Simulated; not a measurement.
Polymorphs of Mg, each relaxed with plane-wave PAW PBEsol:

A: diamond (Fd-3m)
a = b = c = 6.769 Å, α = β = γ = 90.00°

```tsv
atom	site	symmetry	x	y	z
Mg	8b	-43m	0.5000	0.5000	0.5000
```

B: P6/mmm
a = 5.0691 Å, b = 5.0691 Å, c = 3.0731 Å, α = 90.00°, β = 90.00°, γ = 120.00°

```tsv
atom	site	symmetry	x	y	z
Mg	1a	6/mmm	0.0000	0.0000	0.0000
Mg	2d	-6m2	0.3333	0.6667	0.5000
```

### Question
Rank these by energy per atom at 0 K (lowest first), as PBEsol gives it.

### Answer
B (+0 meV/atom), A (+770 meV/atom)

Both are hypothetical cells of Mg, built from structure prototypes; the usual ambient phase is hcp, which is not among them. All cells were relaxed under the symmetry of their starts (and spin orders); stability against distortions was not tested throughout.

Energies hold the estimated change up to a 700 eV cutoff; steps of a few meV lie near the error of the meshes.

Potentials: the later of the program's two PAW sets.
